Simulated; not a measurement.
The relaxed structure here is a generated cell of B: the first start was made by placing the elements on the sites of a structure type, and the end was not matched to a known phase here, so it may be hypothetical.

The end point of a relaxation of B. Level of theory: PBE (plane waves to 420 eV, PAW, scalar-relativistic).

```
CELL_PARAMETERS angstrom
      1.46945    -2.66200     0.00000
      1.46945     2.66200     0.00000
      0.00000     0.00000     3.26263
ATOMIC_POSITIONS crystal
  B  0.84413 0.15587 0.90999
  B  0.34413 0.65587 0.59001
  B  0.15587 0.84413 0.09001
  B  0.65587 0.34413 0.40999
```

Determine the symmetry and give the standard cell with its independent sites.

Space group Cmce (No. 64); a = 2.9389 Å, b = 5.3240 Å, c = 3.2626 Å, α = 90.00°, β = 90.00°, γ = 90.00°

```
atom  site  symmetry       x       y       z
----  ----  --------  ------  ------  ------
B       8f       m..  0.0000  0.1559  0.0900
```

This is the AFLOW prototype A_oC8_64_f (A11, as in Ga).

Give the shortest distances between elements (the closest pairs, up to four, under 3.6 Å).

B–B 1.76 Å.

- Volume per atom: 6.38 Å³
- Band gap: zero (metallic)
- Density of states at the Fermi level: about 0.048 states/eV/atom (0.05 eV Fermi–Dirac broadening, 18×18×14 k-mesh)

No spin polarisation in the result.

The run could not lose the symmetry of its start: the end is stationary, and may be a saddle point rather than a minimum.
